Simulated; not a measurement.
ZrH₂:
Space group I4/mmm (No. 139); a = b = 3.522 Å, c = 4.430 Å, α = β = γ = 90.00°

```tsv
atom	site	symmetry	x	y	z
H	4d	-4m2	0.0000	0.5000	0.2500
Zr	2a	4/mmm	0.0000	0.0000	0.0000
```
(The calculation used a cell of 3 atoms; values per cell refer to that cell.)

Relaxed at zero pressure with plane-wave PAW r²SCAN.

The volume is raised by 3 % and shape and atoms relax at that volume. What pressure results, and how do the axes share the change?

-3.8 GPa; a 0.8 %, b 0.8 %, c 1.4 %; the energy rises by 3 meV/atom.

Give the new structure.


Space group I4/mmm (No. 139); a = 3.5499 Å, b = 3.5499 Å, c = 4.4906 Å, α = 90.00°, β = 90.00°, γ = 90.00°

| atom | site | symmetry | x | y | z |
|---|---|---|---|---|---|
| H | 4d | -4m2 | 0.0000 | 0.5000 | 0.2500 |
| Zr | 2a | 4/mmm | 0.0000 | 0.0000 | 0.0000 |

The phase is kept; no other phase was compared at this pressure.

The workflow started from an entry of the Crystallography Open Database (COD). Its standing as an ambient phase is unchecked. The cell was relaxed with r²SCAN under the symmetry of its start; whether a distortion lowers the energy is not shown. The run is not spin-polarised.

Potentials: the later of the program's two PAW sets.
